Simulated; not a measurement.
### Question
Each is relaxed and computed with PBEsol in a plane-wave PAW code. Which is the only metal?
A. SnC, wurtzite
B. IrC, P-6m2 (Ir on 1a, C on 1d)
C. SiGeC2, P-4m2 (Si on 1a, C on 2g, Ge on 1c)
D. B4C, R-3m (B on 18h, B on 18h, C on 6c, C on 3b)

### Answer
B, IrC, P-6m2 (Ir on 1a, C on 1d). IrC: metal; SiGeC2: gap 1.38 eV (indirect); SnC: gap 0.96 eV (direct); B4C: gap 1.46 eV (indirect). Typed or built starts, not in the databases checked: IrC, P-6m2 (Ir on 1a, C on 1d); SiGeC2, P-4m2 (Si on 1a, C on 2g, Ge on 1c); SnC, wurtzite. Standing as an ambient phase not checked: B4C, R-3m (B on 18h, B on 18h, C on 6c, C on 3b). Unstable at this level: IrC, P-6m2 (Ir on 1a, C on 1d). All cells were relaxed under the symmetry of their starts (and spin orders); stability against distortions was not tested throughout. Rows with no word on spin ran without spin polarisation. Spin–orbit coupling is left out wherever it is not named.

Potentials: the earlier of the program's two PAW sets. The files were generated under PBE; for other functionals the program regenerates the frozen cores, and for LDA and PBEsol the local potential too.
